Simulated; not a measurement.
According to PBEsol in a plane-wave PAW code, Ag in the A15 (β-W type) structure (Pm-3n) relaxes to a = 5.162 Å.

Electronic character: metallic (no gap). Gap from PBEsol with spin–orbit coupling: none (metallic).

An equation-of-state fit gives a bulk modulus of 110 GPa. The relaxed-ion elastic constants in GPa are C11 = 206, C12 = 62.3, C44 = -17.2.

The start of the workflow was typed in or built on a structure type; neither database checked (COD, Materials Project) lists it. It is not the phase usual at ambient conditions (space group No. 225). Symmetry was held in the PBEsol relaxation. At this level the phase is mechanically unstable. No spin polarisation was allowed. As this level gives no gap, shear constants depend on the k-mesh and smearing (Fermi–Dirac, 0.1 eV here). Scalar-relativistic: spin–orbit coupling is off unless named, which matters more the heavier the elements.

Potentials: the earlier of the program's two PAW sets. The files were generated under PBE; for other functionals the program regenerates the frozen cores, and for LDA and PBEsol the local potential too.
